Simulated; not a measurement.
Data:

LiCl (rock salt, Fm-3m), a = b = c = 5.0647 Å, α = β = γ = 90.00°; the cell used has 2 atoms.

This is the PBEsol-relaxed structure.

### Question
All from the unnamed program at the PBEsol level (PAW), unless another level is named. Predict the Hill bulk and shear moduli.

### Answer
35.0 and 23.6 GPa.

### Question
Predict the elastic constants (relaxed ions, GPa).

### Answer
C11 = 63.3, C12 = 20.9, C44 = 25.5.

The cell was relaxed with PBEsol under the symmetry of its start.

Potentials: the earlier of the program's two PAW sets. The files were generated under PBE; for other functionals the program regenerates the frozen cores, and for LDA and PBEsol the local potential too.
